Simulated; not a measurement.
Input:

MnSi2:
```xyz
6
Lattice="2.5519 0.0000 0.0000 0.0000 4.5943 0.0000 0.0000 0.0000 6.8586" Properties=species:S:1:pos:R:3 pbc="T T T"
Mn     0.0000     0.0000     0.0000
Si     1.2760     2.2971     1.2022
Si     1.2760     2.2971     5.6564
Mn     0.0000     2.2971     3.4293
Si     1.2760     0.0000     4.6316
Si     1.2760     0.0000     2.2271
```
The run is spin-polarised.

This is the PBE-relaxed structure.

All from DFT-PBE with PAW potentials, unless another level is named. Give the magnetic order.

antiferromagnetic.

Space group Cmmm. A made-up cell: these elements were put on the sites of a structure type; neither database checked (COD, Materials Project) lists it. Whether it is the stable phase at ambient conditions was not checked. The cell was relaxed with PBE under the symmetry of its start, as lowered by the spin order; whether a distortion lowers the energy is not shown. Spin order of the final state: antiferromagnetic, chosen from 4 collinear starts compared on coarse meshes (ties went to the first, and starts can fall back to one state), not a proven ground state.

Potentials: the later of the program's two PAW sets.
